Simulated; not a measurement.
SnSe (rock salt)

```
SnSe
1.0
    0.00000     3.03044     3.03044
    3.03044     0.00000     3.03044
    3.03044     3.03044     0.00000
Sn Se
1 1
Direct
  0.50000   0.50000   0.50000
  0.00000   0.00000   0.00000
```

The slice is a {110} plane (indices of the conventional cell) through the point (0.500, 0.500, 0.500) (fractional), spanned by u = [100] and v = [1 -1 -1] in vectors of this cell: u (4.29 Å) and v (6.06 Å, at 90° to u). It covers one period; positions are fractions (u, v).

These are PBE (plane waves to 420 eV, PAW, scalar-relativistic) values and carry that method's errors. k mesh 9×9×9. Near the nuclei the fields are pseudised (PAW); where an atom keeps semicore shells as valence, they peak there. At this level the bands of SnSe touch or barely overlap. SnSe was relaxed with its symmetry unable to fall. The relaxation of SnSe began in P3_121 and ended in this group. This is one of several known forms of SnSe; the measured ambient cells at hand have space group No. 62.

Problem. What is the ELF at the density minimum of the shortest Sn–Se line in this plane (3.03 Å)?

Solution. 0.3.

Problem. What is the valence density on the shortest Sn–Se line in this plane (3.03 Å), at its minimum between the atoms?

Solution. 0.22 e/Å³.

Problem. Sketch the electrostatic potential energy of an electron, from the cell's mean on this plane as a map.

Solution. 
```
|xxxxxxxxxxxx002255778899998877662200xxxxxxxxxx|
|xxxxxxxxxx0000336688889999888866330000xxxxxxxx|
|xxxxxxxxxx0011447788999999998877441100xxxxxxxx|
|xxxxxxxx00003355778899999999887755330000xxxxxx|
|xxxx0000002255778899999999999988775522000000xx|
|0000001133557788889999999999998888775533110000|
|2233335566778888999999999999999988887766553333|
|5555666677888899999999999999999999888877666655|
|5555667777889999999999999999999999998877776655|
|1122335566888899999999999999999999888866553322|
|xxxx0000446688999999999999999999998866440000xx|
|xxxxxxxx00447788999999999999999988774400xxxxxx|
|xxxxxxxxxx0055778899999999999999775500xxxxxxxx|
|xxxxxxxxxx0033778899999999999988773300xxxxxxxx|
|xxxxxxxxxxxx226688999999999999886622xxxxxxxxxx|
|xxxxxxxxxxxx116688999999999999886611xxxxxxxxxx|
|xxxxxxxxxxxx226688999999999999886622xxxxxxxxxx|
|xxxxxxxxxx0033778899999999999988773300xxxxxxxx|
|xxxxxxxxxx0055779999999999999988775500xxxxxxxx|
|xxxxxxxx00447788999999999999999988774400xxxxxx|
|xxxx0000446688999999999999999999998866440000xx|
|1122335566888899999999999999999999888866553322|
|5555667777889999999999999999999999998877776655|
|5555666677888899999999999999999999888877666655|
|2233335566778888999999999999999988887766553333|
|0000001133557788889999999999998888775533110000|
|xxxx0000002255778899999999999988775522000000xx|
|xxxxxxxx00003355778899999999887755330000xxxxxx|
|xxxxxxxxxx0011447788999999998877441100xxxxxxxx|
|xxxxxxxxxx0000336688889999888866330000xxxxxxxx|
|xxxxxxxxxxxx002266778899998877552200xxxxxxxxxx|
|xxxxxxxxxxxx002255778899998877552200xxxxxxxxxx|
```
Scale: ten equal steps from -3.00 (start of '0') to 5.31 (end of '9'), in the order '0123456789'. Values: electrostatic potential energy of an electron, from the cell's mean, in eV. The map has 23 points along u (two characters each, u = 0 at the left) and 32 along v (v = 0 in the bottom row). Points within 1 Å of a nucleus are blanked (x), as the pseudised field means little there. Values under -3 eV are set to -3. The zero, the cell's mean, hangs on the PAW cores.
